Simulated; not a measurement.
### Question
HfSiO4 in space group I4_1/amd (No. 141; Hf on 4a, Si on 4b, O on 16h) is relaxed with plane-wave PAW PBE. What lattice parameters of the conventional cell result?

### Answer
a = 6.645 Å, c = 6.014 Å.

### Question
Give the free coordinates with the occupied sites.

### Answer
In one choice of origin and axes:

```tsv
atom	site	symmetry	x	y	z
Hf	4a	-4m2	0.0000	0.0000	0.0000
Si	4b	-4m2	0.0000	0.0000	0.5000
O	16h	.m.	0.3158	0.0000	0.0689
```

### Question
Is it a metal or does it have a gap at this level?

### Answer
A gap of 5.31 eV, indirect.

The cell was relaxed with PBE under the symmetry of its start. No spin polarisation was allowed. Spin–orbit coupling is left out wherever it is not named.

Potentials: the later of the program's two PAW sets.
